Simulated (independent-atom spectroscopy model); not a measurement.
Neutron scattering length density of PtS₂

Material: PtS₂, density 7.858 g/cm³ (from a cell in the Crystallography Open Database). Calculated from tabulated bound coherent scattering lengths (real part) and cross sections, with absorption scaled as 1/v; nuclear scattering only.

Wavelength 1.54 Å.

```
Scattering length density                                : 2.79 × 10⁻⁶ Å⁻²
Critical q                                               : 0.0118 Å⁻¹
Absorption coefficient                                   : 0.178 cm⁻¹
Incoherent coefficient                                   : 0.00263 cm⁻¹
N × coherent cross section (no crystal structure)        : 0.249 cm⁻¹
1/e length, absorption and incoherent                    : 55.5 mm
X-ray scattering length density at Cu Kα (rₑNΣf₁, Henke) : 54.8 × 10⁻⁶ Å⁻²
```
